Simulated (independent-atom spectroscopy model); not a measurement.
Simulated survey. Each area is atoms × Dirac-Hartree-Slater cross section × dipole angular factor (unpolarised light) × TPP-2M mean free path, with flat transmission and tabulated elemental binding energies, so there are no chemical shifts. The TPP-2M gap parameter is set to 0, which shortens the paths if the solid is an insulator. Listed are full shells bound by more than 14 eV, with kinetic energy above 150 eV and area above 1 % of the strongest (a doublet is listed only if both partners pass the cuts on binding and kinetic energy, and then whole if its stronger partner passes 1 %); Auger lines and the 2s levels of N, O and F are left out, and shallow levels are bands in real solids. Conditions: photon energy 1253.6 eV, 54.7° between source and analyser; density 10.258 g/cm³.

Question: Every element of the compound shows at least one peak. Which elements are present, and in what ratio?

```
binding energy (eV)  relative intensity
               24.1                 2.8
               30.8                 1.3
               49.3                 1.4
               58.3                13.7
               63.7                 7.0
               97.0                 6.2
              160.0                57.3
              308.2                17.2
              343.5                 7.2
              368.3               100.0
              374.0                68.5
              432.4                 5.9
              573.0                53.2
              603.8                25.2
              719.0                16.1
```

In this model the signal per atom, relative to the largest, is 1.00 for the peak at 160.0, 0.873 for the peak at 368.3.

Answer: HoAg₂. Assignments: 24.1 Ho 5p3/2, 30.8 Ho 5p1/2, 49.3 Ho 5s, 58.3 Ag 4p3/2, 63.7 Ag 4p1/2, 97.0 Ag 4s, 160.0 Ho 4d, 308.2 Ho 4p3/2, 343.5 Ho 4p1/2, 368.3 Ag 3d5/2, 374.0 Ag 3d3/2, 432.4 Ho 4s, 573.0 Ag 3p3/2, 603.8 Ag 3p1/2, 719.0 Ag 3s. Intensity over signal per atom gives Ho 57.3/1.00 ≈ 57, Ag 100.0/0.873 ≈ 110, in the ratio 1 : 2.
